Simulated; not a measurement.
Tl (hcp (Mg type), P6_3/mmc) at seven volumes, DFT-LDA with PAW potentials, shape and atoms relaxed at each. The cell shape jumps between 27.237 and 28.054 Å³/atom: a rises from 3.386 to 3.499 Å while c falls from 5.488 to 5.291 Å. One row is withheld.

| V (Å³/atom) | P (GPa) |
|---|---|
| 24.786 | ? |
| 25.603 | 3.13 |
| 26.420 | 1.41 |
| 27.237 | 0.00 |
| 28.054 | -0.93 |
| 28.871 | -1.90 |
| 29.688 | -2.69 |

### Question
Fit the shown pressures and predict the withheld one.

### Answer
P = (3/2)B₀(x^(7/2) − x^(5/2))[1 + (3/4)(B′ − 4)(x − 1)] with x = (V₀/V)^(2/3). Least squares on the six rows gives V₀ = 27.291 Å³/atom, B₀ = 40.3 GPa, B′ = 5.87. At V = 24.786, x = 1.0663 and P = 5.14 GPa. The run itself gave 5.23 GPa. The fit runs across the jump in cell shape, so its B₀ and B′ are only fit parameters and describe neither branch by itself.

The LDA relaxation kept the symmetry of its start. Scalar-relativistic: spin–orbit coupling is off unless named, which matters more the heavier the elements.

Potentials: the later of the program's two PAW sets.
